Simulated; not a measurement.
A distorted cell of hypothetical Rh (diamond):

```
CELL_PARAMETERS angstrom
      0.00000     5.51310     5.51310
      2.75655     2.75655     5.51310
      2.75655     2.75655     0.00000
ATOMIC_POSITIONS crystal
  Rh 0.98769 0.76231 0.75360
  Rh 0.51231 0.73769 0.74640
  Rh 0.98769 0.51231 0.49640
  Rh 0.51231 0.48769 0.50360
```

Level of theory: PBE (plane waves to 420 eV, PAW, scalar-relativistic). k mesh 15×15×15 (Γ-centred), Fermi-Dirac smearing 0.05 eV. Stress and pressure are positive under compression. With partly filled bands, energies and forces of such displacements shift with the k mesh and the smearing. Rh is run without spin polarisation. Rh was placed on the diamond prototype; in this space group it isn't among the measured cells at hand, so it is a hypothetical phase, unless it forms under other conditions; the measured ambient cells at hand have space group No. 225. Rh was relaxed with its symmetry unable to fall.

### Question
What forces act on the atoms (eV/Å, Cartesian)?

### Answer
```csv
atom,Fx,Fy,Fz
Rh1,-0.773,0.427,-0.095
Rh2,0.773,-0.427,-0.095
Rh3,-0.427,0.773,0.095
Rh4,0.427,-0.773,0.095
```

### Question
Give the stress tensor in GPa and the pressure.

### Answer
```
    0.6     -0.4      0.0
   -0.4      0.6      0.0
    0.0      0.0      0.9
```
The pressure, a third of the trace, is 0.7 GPa.

(For displaced atoms, the force is minus the slope of the energy, and its curvature is a force constant, which sets phonon frequencies.)
